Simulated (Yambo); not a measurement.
Yambo run on GaAs (wurtzite, space group P6_3mc, No. 186). The wavefunctions are PBE (stringent potentials; pw.x of Quantum ESPRESSO, ONCV potentials, no spin-orbit coupling) ones on a 3×3×2 mesh (44 occupied bands); a = 3.991 Å, b = 3.991 Å, c = 6.572 Å, α = 90.00°, β = 90.00°, γ = 120.00°.

Yambo input:

```
rim_cut
gw0
dyson
el_el_corr
HF_and_locXC
ppa
em1d
RandQpts= 1000000
RandGvec= 1 Ry
EXXRLvcs= 114 Ry
VXCRLvcs= 456 Ry
Chimod= "HARTREE"
% BndsRnXp
 17 | 420 |
%
NGsBlkXp= 15 Ry
% LongDrXp
 1.0 | 1.0 | 1.0 |
%
PPAPntXp= 27.2114 eV
% GbndRnge
 1 | 420 |
%
GTermKind= "none"
DysSolver= "n"
ExtendOut
% QPkrange
 1 | 1 | 44 | 45 |
%
```

k points by index: 1 = Γ.

The o-*.qp file then holds:

```
#    K-point    Band    Eo [eV]    E [eV]    E-Eo [eV]    Vxc [eV]    Vnlxc [eV]    Sc|Eo [eV]    Sc|E [eV]    dSc/dw|Eo [eV]    Re(Z)    Im(Z)
#
    1    44    0.000000    -0.497924    -0.497924    -14.42351    -16.18353    1.132158    1.262104    -7.100453    0.793059    -0.001337
    1    45    0.503582    0.631500    0.127917    -14.79820    -10.66748    -3.970076    -4.002798    -6.955534    0.796423    -0.001317
```
(The two width columns are left out.) Convergence of these settings isn't established.

Geometry relaxed with PBEsol.

This is not the ordinary phase of the substance; no match was found in the copy of COD used, and its stability was not checked.
